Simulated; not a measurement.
**Ga2Pt and its competing phases**

All numbers below come from DFT PBE, scalar-relativistic, plane waves, PAW. All cells share a 420 eV cutoff and Γ-centred k meshes spaced at most about 0.3 Å⁻¹ (about 0.25 or finer for metals, 2π included). No spin polarisation.

The zero of energy is the elements' standard structures at the same level; no fitted shifts are applied.

These are static total energies at zero pressure. Spin–orbit coupling, which can matter for Pt, is left out.

The competitors are the elements and 8 reference phases of this chemical system (from databases or known types: Ga2Pt, Ga3Pt2, Ga3Pt5, Ga5Pt, Ga7Pt3, GaPt, GaPt2, GaPt3), relaxed at the same level; other known phases may be missing.

The candidate was reached from: random cell.

```
Ga Pt
1.0
     4.17486    0.00000    0.00000
     0.00000    4.17486    0.00000
     0.00000    0.00000    3.20640
Ga Pt
2 1
Cartesian
  0.0000 2.0874 1.6032
  2.0874 0.0000 1.6032
  2.0874 2.0874 0.0000
```

Task: Where does it stand against these competitors?

Result: Not the lowest form: another structure of the same formula lies lower. Its formation energy is -0.297 eV/atom. The lowest competing phase at this composition is this:

```csv
phase,space group,source,share of atoms,ΔE_f (eV/atom)
Ga2Pt,Fm-3m (No. 225),COD,1.0000,-0.573
```

The candidate lies 0.28 eV/atom above this phase. The candidate matches no cell in the subsets of the Crystallography Open Database and the Materials Project at hand. The margin is far too high for a likely synthesis.
